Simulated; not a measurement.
Question: MgSe (zinc blende, F-43m) is relaxed with DFT-PBE with PAW potentials. What lattice parameters of the conventional cell result?

Answer: a = 5.995 Å.

Question: Is it a metal or does it have a gap at this level?

Answer: A gap of 2.54 eV, direct.

A made-up cell: these elements were put on the sites of a structure type; the Crystallography Open Database copy checked does not list it. COD files the formula under space group No. 225, so this cell is another polymorph or a model. Its standing as an ambient phase is unchecked. Symmetry was held in the PBE relaxation; phonons on a q-mesh show no instability. Scalar-relativistic: spin–orbit coupling is off unless named, which matters more the heavier the elements.

Potentials: the later of the program's two PAW sets.
